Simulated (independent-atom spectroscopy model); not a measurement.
**X-ray reflectivity of In₂O₃ / Si**

Simulated: specular X-ray reflectivity by Parratt recursion with Névot-Croce roughness and Henke factors; no beam divergence or background; θ is the grazing angle of incidence, not 2θ. Photon energy 8047.8 eV; layers from the top.

| layer | density (g/cm³) | thickness (nm) | roughness of its top (nm) |
| --- | --- | --- | --- |
| In₂O₃ | 6.75 | 50.6 | 0.25 |
| Si | 2.33 | substrate | 0.45 |

| θ (°) | log₁₀ R |
| --- | --- |
| 0.07 | -0.01 |
| 0.09 | -0.02 |
| 0.11 | -0.02 |
| 0.13 | -0.03 |
| 0.15 | -0.03 |
| 0.17 | -0.04 |
| 0.19 | -0.05 |
| 0.21 | -0.05 |
| 0.23 | -0.06 |
| 0.25 | -0.07 |
| 0.27 | -0.08 |
| 0.29 | -0.10 |
| 0.31 | -0.13 |
| 0.33 | -0.17 |
| 0.35 | -0.30 |
| 0.37 | -0.54 |
| 0.39 | -0.84 |
| 0.41 | -0.90 |
| 0.43 | -1.16 |
| 0.45 | -1.31 |
| 0.47 | -1.22 |
| 0.49 | -1.63 |
| 0.51 | -1.62 |
| 0.53 | -1.48 |
| 0.55 | -1.84 |
| 0.57 | -2.02 |
| 0.59 | -1.73 |
| 0.61 | -1.88 |
| 0.63 | -2.37 |
| 0.65 | -2.10 |
| 0.67 | -1.96 |
| 0.69 | -2.27 |
| 0.71 | -2.63 |
| 0.73 | -2.23 |
| 0.75 | -2.19 |
| 0.77 | -2.59 |
| 0.79 | -2.80 |
| 0.81 | -2.40 |
| 0.83 | -2.40 |
| 0.85 | -2.84 |
| 0.87 | -2.97 |
| 0.89 | -2.57 |
| 0.91 | -2.58 |
| 0.93 | -3.02 |
| 0.95 | -3.16 |
| 0.97 | -2.75 |
| 0.99 | -2.74 |
| 1.01 | -3.15 |
| 1.03 | -3.36 |
| 1.05 | -2.93 |

The reflectivity stays below one half from 0.37° on. Away from its ends the grid shows 9 minima deeper than 0.02 in log₁₀ R, and log₁₀ R is -2.9 at 1.05°.
